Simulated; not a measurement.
**Collinear states of CrPbO3**

Method: DFT r2SCAN, scalar-relativistic, plane waves, PAW.

```xyz
5
Lattice="3.9171 0.0000 0.0000 0.0000 3.9171 0.0000 0.0000 0.0000 3.9171" Properties=species:S:1:pos:R:3 pbc="T T T"
Cr    0.0000    0.0000    0.0000
Pb    1.9585    1.9585    1.9585
O     0.0000    0.0000    1.9585
O     0.0000    1.9585    0.0000
O     1.9585    0.0000    0.0000
```

```
plane-wave cutoff                               : 500 eV
Γ-centred k-mesh                                : 10×10×10
occupation rule                                 : Gaussian smearing, 0.1 eV
list of starting moments (μB, in atom order)    : 3 0 0 0 0
check for lower electronic states after the SCF : off
```

A propagation vector, in units of the reciprocal vectors, doubles the cell, which takes an equally dense mesh. No Hubbard U is used, and semilocal functionals often make open-shell oxides metallic. r2SCAN tends to overstate moments in metals, so a weak moment here may be absent in the real material. Site moments are spin moments in atom-centred spheres that scale with the neighbour distance. The states are those that the runs reached from these starts; a lower one can exist.

Problem. Starts tried: no spin; ferromagnetic; antiferromagnetic, doubled cell, propagation vector (0, 1/2, 1/2). Which state comes out lowest, and what are the moments?

Solution. The lowest state is ferromagnetic, reached from the start “ferromagnetic”, with site moments (μB) Cr +1.91, O -0.08 (×3).

```
                                                            start ends energy above lowest (meV/atom) site moments (μB) gap on mesh (eV) P (GPa)
                                                          no spin non-magnetic                             191                        none over 0.05             metal    -13.3
                                                    ferromagnetic ferromagnetic                            0.00                Cr +1.91, O -0.08 (×3) metal     -9.1
antiferromagnetic, doubled cell, propagation vector (0, 1/2, 1/2) antiferromagnetic                            6.88  Cr +1.84, O -0.13, Cr -1.84, O +0.13             metal     -9.6
```

Symmetry holds off the tilts and polar distortions that many cubic perovskites undergo.

Cost: 3 runs of about 3 core-minutes in all, on Arm Neoverse V2 (shared hosts).